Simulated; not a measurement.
**BAs: computed property card**

BAs (rock salt, space group No. 225), a = 4.571 Å, b = 4.571 Å, c = 4.571 Å, α = 90.00°, β = 90.00°, γ = 90.00°; the cell used has 2 atoms.

Space group Fm-3m (No. 225), rock salt; conventional cell a = b = c = 4.5708 Å, α = β = γ = 90.00°.

Method: PBEsol in a plane-wave PAW code. The cell and atoms are relaxed at this level. Other levels are named where they apply.

Cell and energy:

```json
{
  "volume_per_atom": "11.94 Å³",
  "density": "5.96 g/cm³",
  "Formation energy from the elements (no fitted shifts)": "77 kJ/mol of atoms"
}
```

Electronic structure:

```json
{
 "electronic_character": "metallic (no gap)",
 "Density of states at the Fermi level": "0.37 states/eV per atom (mean over ±0.08 eV)",
 "Gap with spin–orbit coupling": "none (metallic)"
}
```

Mechanics:

```json
{
 "Bulk modulus (Birch–Murnaghan fit)": "142 GPa",
 "Pressure derivative B′": "4.1",
 "Elastic constants (relaxed ions, GPa)": "C11 = 229, C12 = 97.1, C44 = 60.3",
 "mechanical_stability": "stable (all eigenvalues of C positive)",
 "hill_bulk_and_shear_moduli": "141 and 62.5 GPa",
 "Young's modulus": "163 GPa",
 "Poisson's ratio": "0.31",
 "debye_temperature_from_the_elastic_constants": "472 K"
}
```

Phonons:

```json
{
 "zone_centre_stability": "unstable, softest mode 94i cm⁻¹"
}
```

The start of the workflow was typed in or built on a structure type; neither database checked (COD, Materials Project) lists it. It is not the phase usual at ambient conditions (space group No. 216). The PBEsol relaxation kept the symmetry of its start. Its formation energy is positive at this level, so the cell may be metastable or incomplete. As this level gives no gap, shear constants depend on the k-mesh and smearing (Fermi–Dirac, 0.1 eV here). As this level gives no gap, phonon frequencies hold no LO–TO term and depend on the k-mesh and smearing (Fermi–Dirac, 0.1 eV here). The references are the lowest solids computed at this level, not always the standard phases. Spin–orbit coupling is left out wherever it is not named.

Potentials: the earlier of the program's two PAW sets. The files were generated under PBE; for other functionals the program regenerates the frozen cores, and for LDA and PBEsol the local potential too.
